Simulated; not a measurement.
Input file for the program:

Input:
```yaml
crystal:
  lattice:
    - [3.1208607497, 0.0, 0.0]
    - [-1.5604303749, 2.7027446909, 0.0]
    - [0.0, 0.0, 4.9387856663]
  atoms:
    - { symbol: Hf, position: [0.3333333333, 0.6666666667, 0.75] }
    - { symbol: Hf, position: [0.6666666667, 0.3333333333, 0.25] }
kpoints:
  mp_grid: { grid: [15, 15, 8] }
  band_path:
    path:
      - [[0.0, 0.0, 0.0], [0.5, 0.0, 0.0], [0.3333333333, 0.3333333333, 0.0], [0.0, 0.0, 0.0], [0.0, 0.0, 0.5], [0.5, 0.0, 0.5], [0.3333333333, 0.3333333333, 0.5], [0.0, 0.0, 0.5]]  # Γ-M-K-Γ-A-L-H-A
      - [[0.5, 0.0, 0.5], [0.5, 0.0, 0.0]]  # L-M
      - [[0.3333333333, 0.3333333333, 0.5], [0.3333333333, 0.3333333333, 0.0]]  # H-K
    npoints: 12
basis: { xc_grid: 2 }
hamiltonian:
  xc: lda
  pseudopotentials: { kind: paw }
scf:
  n_extra_bands: 8
  convergence: { dr2_threshold: 0.0000000001 }
  occupations: { method: gaussian, width: 0.1 }
checkpoint: { write: metal.run }
output:
  forces: true
  stress: true
  eigenvalues: true
  cutoff_correction: 700 eV
  dos:
    e_range: [-15.0, 12.0]
    de: 0.05
    nscf_kmesh: { grid: [23, 23, 13] }
    projected: { site_lists: { cell: [Hf] } }
```

Output (shortened):

```
Pseudopotential: Hf, paw, valence charge 26
Functional definition: SPW92
Crystal: 2 atoms, lattice volume = 41.658 Å³
Basis set: ecut = 420 eV, 809 PW (Γ), exchange–correlation on 48×48×72 points (8 copies of the dense FFT grid, shifted against one another)
Bands: 34, of which v1, the nominal top of the filled ones, is band 26 counted from 1 (25 counted from 0)
Symmetry: 24 space group operations
Space group: P63/mmc (ITA 194), of the structure as read, at distance tolerance 3.5e-5 Å
k-points: 135 of 1800
SCF iter   1: F=—  HF=-30953.719873 eV  |F-HF|=—  |Δ(HF+E_count)|=         —  Δρ=4.39e-3  dr2=2.34e-3  ethr=1.77e-3  ⟨swp⟩=4.8  Hψ=15397  notcnv=0  defer=27
preconditioner: auto → Kerker (q_TF=auto, 2.831 Å⁻¹)
SCF iter   2: F=—  HF=-30953.719662 eV  |F-HF|=—  |Δ(HF+E_count)|=   2.11e-4  Δρ=2.57e-3  dr2=8.83e-4  ethr=4.50e-6  ⟨swp⟩=2.0  Hψ=8233  notcnv=0  defer=43
SCF iter   3: F=—  HF=-30953.719777 eV  |F-HF|=—  |Δ(HF+E_count)|=   1.15e-4  Δρ=1.03e-3  dr2=2.06e-4  ethr=1.70e-6  ⟨swp⟩=2.0  Hψ=6187  notcnv=0  defer=43
SCF iter   4: F=—  HF=-30953.719761 eV  |F-HF|=—  |Δ(HF+E_count)|=   1.54e-5  Δρ=2.05e-4  dr2=1.51e-5  ethr=3.96e-7  ⟨swp⟩=2.0  Hψ=6708  notcnv=0  defer=43
SCF iter   5: F=—  HF=-30953.719757 eV  |F-HF|=—  |Δ(HF+E_count)|=   4.04e-6  Δρ=2.79e-5  dr2=3.38e-7  ethr=2.91e-8  ⟨swp⟩=2.0  Hψ=7453  notcnv=0  defer=43
SCF iter   6: F=—  HF=-30953.719756 eV  |F-HF|=—  |Δ(HF+E_count)|=   9.77e-7  Δρ=8.78e-6  dr2=2.17e-8  ethr=6.50e-10  ⟨swp⟩=2.1  Hψ=7882  notcnv=0  defer=43
SCF iter   7: F=—  HF=-30953.719756 eV  |F-HF|=—  |Δ(HF+E_count)|=   1.06e-8  Δρ=1.67e-6  dr2=9.63e-10  ethr=4.17e-11  ⟨swp⟩=2.0  Hψ=7179  notcnv=0  defer=43
SCF iter   8: F=—  HF=-30953.719756 eV  |F-HF|=—  |Δ(HF+E_count)|=  9.02e-10  Δρ=7.78e-7  dr2=2.50e-10  ethr=1.00e-12  ⟨swp⟩=8.4  Hψ=20714  notcnv=0
SCF iter   9: F=-30953.719756 eV  HF=-30953.719756 eV  |F-HF|=3.64e-12  |Δ(HF+E_count)|=  2.29e-10  Δρ=1.10e-7  dr2=5.36e-12  ethr=1.00e-12  ⟨swp⟩=4.9  Hψ=17369  notcnv=0
SCF 1 converged in 9 iterations: F = -30953.719756 eV  dr2 = 5.36e-12
NSCF: frozen V_eff on 111 k-points
NSCF: frozen V_eff on 392 k-points
SCF converged after 9 iterations
Free energy (F): -30953.719756 eV
Harris-Foulkes:  -30953.719756 eV  (|F-HF|=3.64e-12)
Internal energy: -30953.712096 eV  (E = F + TS)
E sigma→0 (E₀):  -30953.715926 eV
Entropy (-TS):   -0.007661 eV (-3.830 meV/atom)
Estimated correction to a cutoff of 700 eV: -0.002239 eV
Fermi energy:    21.180676 eV
--- Per-component energies (eV) ---
  E_band       = 143.935305
  E_kinetic    = 855.146029
  E_local      = -9788.983263  (includes V_loc(G=0)·N_el)
  E_nonlocal   = -2465.060129
  E_hartree    = 4627.000552
  E_xc         = -597.145741
  E_vxc        = -535.669418  (∫ρ·V_xc dr)
  E_paw        = -13373.127338  (= ΣΔE_a)
  E_vpaw       = 2824.500953  (= ΣTr[D̂ρ^β])
  E_aug_tail   = -0.000003  (compensation charges beyond the density's cutoff)
  E_ewald      = -10216.456688
  E_core_change = 4.914485  (= ΣΔE_core)
  E_smearing   = -0.007661  (= −TS)
  E_closure    = 0.000000  (closes the sum)
  Σ components = -30953.719756   (vs F -30953.719756, Δ=0.00e0)
  [band-id]    e_kinetic+e_local+e_nonlocal+2·e_hartree+e_vxc+e_vpaw+e_augmentation_tail = 143.935273   (vs E_band 143.935305, Δ=-3.22e-5)
--- Forces (eV/Å), atoms counted from 1 ---
  atom   1  Hf     0.00000000     0.00000000     0.00000000
  atom   2  Hf     0.00000000     0.00000000     0.00000000
  max |Σ_I F_I| component: 3.70e-17 eV/Å
--- Stress (GPa, compression-positive) ---
        0.002785       0.000000       0.000000
        0.000000       0.002785       0.000000
        0.000000       0.000000      -0.000375
  P = ⅓ Tr σ = 0.0017 GPa (0.017 kbar)
--- Band table (eV; the first three rows and the last of 135) ---
  k-point 0: bands = ["-40.5767", "-40.4777", "-9.8739", "-8.9312", "-8.9312", "-8.7696", "-8.7696", "-8.7679", "9.4151", "9.4545", "9.4584", "9.4584", "9.4607", "9.4607", "9.4633", "9.4740", "9.4740", "9.4837", "9.5073", "9.5073", "9.5565", "9.5609", …
  k-point 1: bands = ["-40.5730", "-40.4815", "-9.8350", "-8.9251", "-8.9251", "-8.8137", "-8.7758", "-8.7758", "9.4155", "9.4477", "9.4477", "9.4568", "9.4591", "9.4683", "9.4683", "9.4739", "9.4739", "9.4847", "9.5109", "9.5109", "9.5567", "9.5608", …
  k-point 2: bands = ["-40.5623", "-40.4923", "-9.7230", "-8.9422", "-8.9077", "-8.9077", "-8.7935", "-8.7935", "9.4174", "9.4400", "9.4400", "9.4496", "9.4571", "9.4571", "9.4628", "9.4852", "9.4889", "9.4889", "9.5159", "9.5159", "9.5572", "9.5603", …
  k-point 134: bands = ["-40.4707", "-40.4707", "-9.6185", "-9.6185", "-9.3544", "-9.3544", "-8.9408", "-8.9408", "9.4543", "9.4543", "9.4582", "9.4582", "9.4703", "9.4703", "9.4800", "9.4800", "9.4820", "9.4820", "9.4829", "9.4829", "9.5346", "9.5346", …
```

Cost: about 50 core-seconds (a rough figure) on shared cores.

Space group P6_3/mmc (hcp (Mg type)). The cell was relaxed with LDA under the symmetry of its start. The run is not spin-polarised. Spin–orbit coupling is left out wherever it is not named.

Potentials: the later of the program's two PAW sets.

The program is a plane-wave DFT code.
